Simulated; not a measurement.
TiPbO₃:
```
CELL_PARAMETERS angstrom
      3.93505     0.00000     0.00000
      0.00000     3.93505     0.00000
      0.00000     0.00000     3.93505
ATOMIC_POSITIONS crystal
  Pb 0.00000 0.00000 0.00000
  Ti 0.50000 0.50000 0.50000
  O  0.00000 0.50000 0.50000
  O  0.50000 0.50000 0.00000
  O  0.50000 0.00000 0.50000
```

Relaxed with r²SCAN.

Question: Give the Bader charges and basin volumes of the independent atoms, plane-wave PAW r²SCAN.

Answer: 

| atom | Bader charge (e) | Bader volume (Å³) |
|---|---|---|
| Pb1 | +1.45 | 18.5 |
| Ti2 | +2.35 | 6.7 |
| O3 | -1.27 | 11.9 |

Space group Pm-3m (cubic perovskite). This is a known high-temperature phase of the composition, computed here at zero pressure and temperature. Symmetry was held in the r²SCAN relaxation. At this level the phase is dynamically unstable (imaginary phonons). The run is not spin-polarised. Spin–orbit coupling is left out wherever it is not named.

Potentials: the later of the program's two PAW sets.
